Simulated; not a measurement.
A starting guess for TiSiB:

```xyz
6
Lattice="1.5316 -6.6742 0.0000 1.5316 6.6742 0.0000 0.0000 0.0000 2.9588" Properties=species:S:1:pos:R:3 pbc="T T T"
Si     1.5316    -2.6525     0.7397
Si     1.5316     2.6525     2.2191
B      1.5316     0.4490     2.2191
B      1.5316    -0.4490     0.7397
Ti     1.5316     5.4791     2.2191
Ti     1.5316    -5.4791     0.7397
```

Task: What pressure and largest force component does DFT-r²SCAN with PAW potentials find here?

Result: 23.4 GPa and 1.60 eV/Å.

Task: Cell and atoms are relaxed under the start's symmetry. What changes?

Result: The volume grows by 9.9 % and the energy changes by -123 meV/atom; space group Cmcm. Structure at the end of this first relaxation, on a coarse k-mesh:
```xyz
6
Lattice="1.6544 -6.6026 0.0000 1.6544 6.6026 0.0000 0.0000 0.0000 3.0429" Properties=species:S:1:pos:R:3 pbc="T T T"
Si     1.6544    -2.6660     0.7607
Si     1.6544     2.6660     2.2822
B      1.6544     0.4158     2.2822
B      1.6544    -0.4158     0.7607
Ti     1.6544     5.3645     2.2822
Ti     1.6544    -5.3645     0.7607
```

The start of the workflow was typed in or built on a structure type; neither database checked (COD, Materials Project) lists it. Its standing as an ambient phase is unchecked. Symmetry was held in the r²SCAN relaxation; whether a distortion lowers the energy is not shown. The run is not spin-polarised.

Potentials: the later of the program's two PAW sets.
